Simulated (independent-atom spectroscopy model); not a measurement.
# X-ray fluorescence of ThSiTe

Material: ThSiTe, density 7.975 g/cm³ (from a DFT-relaxed cell). Calculated with the Sherman equation for a thick sample under monochromatic light: primary fluorescence only, ideal detector. Only a fixed set of main lines is modelled (Kα, Kβ; from Sc Lℓ, Lη, Lα, Lβ1-4,6,15, Lγ1-3; from Gd Mα and Mβ, which are rough), and Siegbahn partners within 80 eV are merged at their weighted mean. Lines under 1 keV or 0.3 % are left out.

Conditions: 20.216 keV photons, incidence 90°, take-off 30° from the surface.

```tsv
energy (keV)	assignment	relative intensity	depth (μm)
2.996	Th Mα1,2	2.6	0.83
3.147	Th Mβ	2.1	0.93
11.118	Th Lℓ	4.4	4.2
12.809	Th Lα2	9.8	5.6
12.968	Th Lα1	88.2	5.7
14.511	Th Lη	2.3	7.0
14.970	Th Lβ6	1.9	7.3
15.619	Th Lβ2,15	27.7	7.8
16.202	Th Lβ1	100.0	8.3
18.980	Th Lγ1	19.4	7.2
```

The depth is the 1/e sampling depth of each line in this geometry.

No peak is listed for Si, Te: its lines are not excited, lie outside the range or fall under the cut.
